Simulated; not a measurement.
With DFT-PBE with PAW potentials, KNbO3 in the tetragonal phase (P4mm; Nb on 1b, O on 1b, K on 1a, O on 2c) relaxes to a = 3.993 Å, c = 4.223 Å. Its formation energy from the elements is -242 kJ/mol of atoms, with no fitted shifts.

The Kohn–Sham gap is 1.60 eV (indirect). The valence maximum lies at A and the conduction minimum at Γ. The screened hybrid HSE06 puts the gap at 2.88 eV. Gap from PBE with spin–orbit coupling: 1.59 eV. The electron mass is 0.28, 0.28, 11 mₑ (principal values).

Perturbation theory gives ε∞ = 5.83 (xx = yy), 4.36 (zz). Born charges are Nb +7.87, O -3.31 to -2.42, K +1.17 e. The phonon dispersion is unstable, down to 121i cm⁻¹. Without the LO–TO term the highest mode at Γ lies at 644 cm⁻¹. Bader charges are Nb +2.71, O -1.20 to -1.14, K +0.83 e.

This is a known high-temperature phase of the composition, computed here at zero pressure and temperature. The cell was relaxed with PBE under the symmetry of its start. The run is not spin-polarised. The references are the lowest solids computed at this level, not always the standard phases (solids in place of the gases). Spin–orbit coupling is left out wherever it is not named.

Potentials: the later of the program's two PAW sets.
